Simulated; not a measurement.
GaAs (CsCl type, Pm-3m) at seven volumes, DFT-PBEsol with PAW potentials, scaled uniformly. One row is withheld.

```
V (Å³/atom)  P (GPa)
-----------  -------
16.537          8.36
17.082          5.21
17.628          2.36
18.173          0.00
18.718         -2.06
19.263             ?
19.808         -5.30
```

Problem. Fit the shown pressures and predict the withheld one.

Solution. P = (3/2)B₀(x^(7/2) − x^(5/2))[1 + (3/4)(B′ − 4)(x − 1)] with x = (V₀/V)^(2/3). Least squares on the six rows gives V₀ = 18.174 Å³/atom, B₀ = 73.4 GPa, B′ = 4.04. At V = 19.263, x = 0.9619 and P = -3.80 GPa. The run itself gave -3.83 GPa.

A made-up cell: these elements were put on the sites of a structure type; neither database checked (COD, Materials Project) lists it. It is not the phase usual at ambient conditions (space group No. 216). Symmetry was held in the PBEsol relaxation. At this level the phase is mechanically unstable.

Potentials: the earlier of the program's two PAW sets. The files were generated under PBE; for other functionals the program regenerates the frozen cores, and for LDA and PBEsol the local potential too.
